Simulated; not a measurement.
## TaAlP2SO12 — ¹⁸¹Ta nuclear quadrupole resonance

Cell: a computed structure from the Materials Project (it need not be an observed phase), taken as it stands.

Space group Cc (No. 9); a = 14.8741, b = 8.5434, c = 8.8419 Å, β = 123.86°.

| site | Wyckoff | site symmetry | x | y | z |
| --- | --- | --- | --- | --- | --- |
| Ta | 4a | 1 | 0.6075 | 0.7582 | 0.0783 |
| Al | 4a | 1 | 0.3924 | 0.2518 | 0.9334 |
| P5 | 4a | 1 | 0.4871 | 0.9665 | 0.2444 |
| P6 | 4a | 1 | 0.8616 | 0.9036 | 0.2449 |
| S | 4a | 1 | 0.1448 | 0.8834 | 0.2471 |
| O11 | 4a | 1 | 0.4224 | 0.0709 | 0.0799 |
| O12 | 4a | 1 | 0.5492 | 0.3157 | 0.0861 |
| O13 | 4a | 1 | 0.8641 | 0.8700 | 0.0791 |
| O17 | 4a | 1 | 0.5689 | 0.9331 | 0.9171 |
| O18 | 4a | 1 | 0.4605 | 0.6775 | 0.9169 |
| O19 | 4a | 1 | 0.1424 | 0.1322 | 0.9126 |
| O23 | 4a | 1 | 0.4212 | 0.1367 | 0.7843 |
| O24 | 4a | 1 | 0.8606 | 0.9248 | 0.7820 |
| O25 | 4a | 1 | 0.2421 | 0.1849 | 0.7743 |
| O29 | 4a | 1 | 0.5682 | 0.8622 | 0.2246 |
| O30 | 4a | 1 | 0.1480 | 0.0578 | 0.2254 |
| O31 | 4a | 1 | 0.7589 | 0.8215 | 0.2199 |

One atom of each set is listed; the run and its k-mesh use a cell of 34 atoms with edges of 8.58, 8.58, 8.84 Å.

The numbers come from a DFT calculation (PBE, plane waves and PAW, scalar-relativistic, 420 eV cutoff, Γ-centred 3×3×3 k-points, Fermi–Dirac smearing 0.02 eV).

¹⁸¹Ta: I = 7/2, Q = 3170 mb (year-2017 value). Static lattice, zero field.

Q: The simulated lines lie at 174.8, 190.5, 275.0, 365.3 MHz. What are |C_Q|, η and |V_zz| at Ta?

A: For I = 7/2 and η = 0 the lines are |C_Q|/14 times 1, 2 and 3; η shifts the lowest up most. At large η the states mix, and weaker lines appear at sums of the main ones; lines under 5 % of the strongest are left out. Here |C_Q| = 1345 MHz, η = 0.66 and |V_zz| = 17.55 × 10²¹ V/m². The calculation gives V_zz negative; the lines don't show the sign. The site has 6 O at 1.91–2.10 Å.

The largest force is 0.5 eV/Å, so the atoms aren't at the calculated equilibrium and relaxing them would move these values. Without spin–orbit coupling the gradients at and beside Ta can be off by some per cent, at some sites by more. With these PAW files V_zz is typically within 2 to 3 % of all-electron values, but misses above 10 % occur on Ta.

Time and hardware: the run behind this (34 atoms in its input) needed 2.5 min of wall time on one thread of Arm Neoverse V2. The command was `dft run input.yaml --threads 1 --pin off --max-ram 2560MiB --backend cpu --events-out ev --progress --plain --runs-dir out`. The host was shared, and the program was a development build.
